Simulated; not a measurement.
Q: LiHg (CsCl type, Pm-3m) is relaxed with PBE in a plane-wave PAW code. What lattice parameters of the conventional cell result?

A: a = 3.338 Å.

The first step of the workflow began from a Materials Project structure, measured or hypothetical; the Crystallography Open Database files this formula in space group No. 221, but the cells were not matched. Whether it is the stable phase at ambient conditions was not checked. The PBE relaxation kept the symmetry of its start; whether a distortion lowers the energy is not shown. Scalar-relativistic: spin–orbit coupling is off unless named, which matters more the heavier the elements.

Potentials: the later of the program's two PAW sets.
